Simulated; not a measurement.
# CaMn$_{2}$Ge$_{2}$: which magnetic state is lowest?

Level of theory: DFT PBE, scalar-relativistic, plane waves, PAW.

```xyz
5
Lattice="-2.0850 2.0850 5.4400 2.0850 -2.0850 5.4400 2.0850 2.0850 -5.4400" Properties=species:S:1:pos:R:3 pbc="T T T"
Ca    0.0000    0.0000    0.0000
Mn    0.0000    2.0850    2.7200
Mn    2.0850    0.0000    2.7200
Ge    0.0000    0.0000    4.1453
Ge    0.0000    0.0000    6.7347
```

| Item | Value |
| --- | --- |
| plane-wave cutoff | 420 eV |
| Γ-centred k-mesh | 12×12×12 |
| occupation rule | Gaussian smearing, 0.1 eV |
| list of starting moments (μB, in atom order) | 0 4 4 0 0 |
| check for lower electronic states after the SCF | off |

Signs run over the atoms with starting moments. The large starts are 0 5 5 0 0 μB. The small starts are 0 0.5 0.5 0 0 μB. Site moments are spin moments in atom-centred spheres that scale with the neighbour distance. The states are those that the runs reached from these starts; a lower one can exist.

Problem. Starts tried: no spin; ferromagnetic; large parallel starting moments; antiferromagnetic in the cell, signs +-; small parallel starting moments. Which state comes out lowest, and what are the moments?

Solution. The lowest state is antiferromagnetic, reached from the start “antiferromagnetic in the cell, signs +-”, with site moments (μB) Mn +3.12, Mn -3.12.

| start | ends | energy above lowest (meV/atom) | site moments (μB) | gap on mesh (eV) | P (GPa) |
| --- | --- | --- | --- | --- | --- |
| no spin | non-magnetic | 291 | none over 0.05 | metal | -11.7 |
| ferromagnetic | ferromagnetic | 55.0 | Mn +2.59 (×2), Ge -0.10 (×2) | metal | -5.8 |
| large parallel starting moments | ferromagnetic | 55.0 | Mn +2.59 (×2), Ge -0.10 (×2) | metal | -5.8 |
| antiferromagnetic in the cell, signs +- | antiferromagnetic | 0.00 | Mn +3.12, Mn -3.12 | metal | -2.7 |
| small parallel starting moments | ferromagnetic | 55.0 | Mn +2.59 (×2), Ge -0.10 (×2) | metal | -5.8 |

Cost: 5 runs of about 11 core-minutes in all, on Arm Neoverse V2 (shared hosts).